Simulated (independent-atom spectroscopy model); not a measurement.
Simulated characterisation of LaSb₂Pd₂

Density 8.611 g/cm³ (from a DFT-relaxed cell); formula mass 595 g/mol; mass fractions La 23.3 %, Sb 40.9 %, Pd 35.8 %.

**Electron-excited X-ray lines.** Simulated for a thin foil from relativistic binary-encounter-Bethe cross sections with tabulated yields, Coster-Kronig feeding and branching; no absorption or detector response. Only a fixed set of main lines is modelled (Kα, Kβ; from Sc Lℓ, Lη, Lα, Lβ1-4,6,15, Lγ1-3; from Gd Mα and Mβ, which are rough), and Siegbahn partners within 80 eV are merged at their weighted mean. Lines under 0.5 % are left out.

Conditions: 80 keV beam, spectrum up to 20 keV.

```
energy (keV)  assignment  relative intensity
       2.503       Pd Lℓ                 3.7
       2.660       Pd Lη                 1.1
       2.838    Pd Lα1,2               100.0
       2.990      Pd Lβ1                37.0
       3.062    Pd Lβ3,4                 8.5
       3.087      Pd Lβ6                0.69
       3.172   Pd Lβ2,15                 8.1
       3.188       Sb Lℓ                 3.7
       3.329      Pd Lγ1                 3.1
       3.437       Sb Lη                 1.2
       3.553    Pd Lγ2,3                 1.5
       3.604    Sb Lα1,2                99.2
       3.844      Sb Lβ1                43.1
       3.915    Sb Lβ3,4                16.4
       3.980      Sb Lβ6                0.77
       4.101   Sb Lβ2,15                12.5
       4.121       La Lℓ                 1.6
       4.349      Sb Lγ1                 5.5
       4.529       La Lη                0.51
       4.600    Sb Lγ2,3                 3.3
       4.649    La Lα1,2                42.0
       5.042      La Lβ1                18.4
       5.062      La Lβ4                 2.8
       5.143      La Lβ3                 4.3
       5.384   La Lβ2,15                 6.9
       5.792      La Lγ1                 3.1
       6.069    La Lγ2,3                 1.7
```

**Electron mean free paths.** Calculated: TPP-2M for λ, Dirac partial waves of free atoms for elastic scattering, and the effective attenuation length L = λ(1 − 0.738 ω), ω being the single-scattering albedo. The TPP-2M gap parameter is set to 0, which shortens the paths if the solid is an insulator. Both formulas are extrapolated above 2 keV.

TPP-2M valence count per formula unit: 39; free-electron plasmon energy 21.6 eV.

```
energy (eV)  inelastic λ (nm)  elastic (nm)  transport (nm)  albedo  attenuation length (nm)
        100             0.482         0.300           0.871   0.356                    0.355
        200             0.622         0.404            1.20   0.340                    0.466
        300             0.778         0.477            1.43   0.352                    0.576
        469              1.03         0.583            1.96   0.345                    0.770
        972              1.74         0.824            3.95   0.305                     1.34
       1400              2.29         0.987            6.05   0.274                     1.82
       3000              4.17          1.47            16.2   0.205                     3.54
       8000              9.36          2.63            66.8   0.123                     8.51
```

**Photoelectron survey.** Simulated without chemical shifts from Dirac-Slater cross sections, dipole angular factors and TPP-2M paths; analyser transmission is flat. The TPP-2M gap parameter is set to 0, which shortens the paths if the solid is an insulator. At this photon energy non-dipole terms are ignored and TPP-2M is extrapolated. Listed are full shells bound by more than 14 eV, with kinetic energy above 150 eV and area above 1 % of the strongest (a doublet is listed only if both partners pass the cuts on binding and kinetic energy, and then whole if its stronger partner passes 1 %); Auger lines and the 2s levels of N, O and F are left out, and shallow levels are bands in real solids.

Conditions: photon energy 2984.3 eV, 90° between source and analyser.

Peaks as binding energy (eV) (assignment, relative intensity): 16.8 (La 5p3/2, 2.9), 19.3 (La 5p1/2, 1.5), 32.1 (Sb 4d5/2, 11.3), 33.3 (Sb 4d3/2, 8.1), 34.3 (La 5s, 1.7), 50.9 (Pd 4p3/2, 13.7), 55.7 (Pd 4p1/2, 7.4), 87.1 (Pd 4s, 8.6), 95.6 (Sb 4p, 34.2), 102.5 (La 4d5/2, 13.2), 105.3 (La 4d3/2, 9.4), 153.2 (Sb 4s, 12.2), 196.0 (La 4p3/2, 17.7), 205.8 (La 4p1/2, 9.2), 274.7 (La 4s, 8.5), 335.2 (Pd 3d5/2, 42.2), 340.5 (Pd 3d3/2, 29.7), 528.2 (Sb 3d5/2, 75.4), 532.3 (Pd 3p3/2, 76.5), 537.5 (Sb 3d3/2, 53.3), 559.9 (Pd 3p1/2, 40.0), 671.6 (Pd 3s, 37.4), 766.4 (Sb 3p3/2, 100.0), 812.7 (Sb 3p1/2, 51.3), 836.0 (La 3d5/2, 64.3), 853.0 (La 3d3/2, 45.5), 940.0 (Sb 3s, 42.8), 1128.0 (La 3p3/2, 60.6), 1209.0 (La 3p1/2, 29.9), 1362.0 (La 3s, 22.4).
